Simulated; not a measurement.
PrMg3: computed property card

PrMg3:
```cif
data_Mg3Pr
_chemical_formula_sum 'Mg3 Pr1'
_space_group_name_H-M_alt 'P 1'
_space_group_IT_number 1
_cell_length_a 5.27208
_cell_length_b 5.27208
_cell_length_c 5.27208
_cell_angle_alpha 60.000
_cell_angle_beta 60.000
_cell_angle_gamma 60.000
loop_
_space_group_symop_operation_xyz
  'x, y, z'
loop_
_atom_site_label
_atom_site_type_symbol
_atom_site_fract_x
_atom_site_fract_y
_atom_site_fract_z
_atom_site_occupancy
Mg1 Mg 0.50000 0.50000 0.50000 1
Pr1 Pr 0.00000 0.00000 0.00000 1
Mg2 Mg 0.25000 0.25000 0.25000 1
Mg3 Mg 0.75000 0.75000 0.75000 1
```
Starting moments (μB, in the order of the atoms Mg Pr Mg Mg): 0.0 2.6 0.0 0.0.

Space group Fm-3m (No. 225); conventional cell a = b = c = 7.4559 Å, α = β = γ = 90.00°.

Method: DFT-r²SCAN with PAW potentials. Structure relaxed to zero pressure with the same functional. Other levels are named where they apply.

**Cell and energy**

- Volume per atom: 25.90 Å³
- Density: 3.43 g/cm³

**Electronic structure**

* **Electronic character**: metallic (no gap)
* **Density of states at the Fermi level**: 1.2 states/eV per atom (mean over ±0.08 eV)

**Magnetism**

- Magnetic order: ferromagnetic
- Net moment: 0.62 μB per atom

The workflow started from an entry of the Crystallography Open Database (COD). Its standing as an ambient phase is unchecked. Symmetry was held in the r²SCAN relaxation; its stability against distortions is not shown here. Magnetic state: ferromagnetic, the only order run, not a proven ground state. The cell computed holds one magnetic atom, so no antiferromagnetic order was within reach. The 4f shell is in the valence, and the state reached may lie above the lowest one. Other orbital occupations within this spin state were not tried. No Hubbard U is applied. Spin–orbit coupling is left out wherever it is not named.

Potentials: the later of the program's two PAW sets.
